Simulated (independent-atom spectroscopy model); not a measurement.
# Ion backscattering of ThTe

Material: ThTe, density 10.654 g/cm³ (from a cell in the Crystallography Open Database). Simulated ion backscattering from a thin film (Rutherford cross sections with L'Ecuyer screening, mean atomic weights, no energy loss or resonances); ideal resolution, and atoms about as light as the ion give no peak.

Conditions: 2 MeV ⁴He ions, scattering angle 170°.

| energy (keV) | assignment | relative intensity | kinematic factor | cross section (b/sr) |
| --- | --- | --- | --- | --- |
| 1766 | Te | 33.7 | 0.8829 | 3.52 |
| 1868 | Th | 100.0 | 0.9338 | 10.4 |

Task: How do the shares of the listed intensity compare with the atomic fractions?

Result: Th: 74.8 % of the intensity, 50.0 % of the atoms; Te: 25.2 % of the intensity, 50.0 % of the atoms. The Rutherford cross section grows roughly as Z².
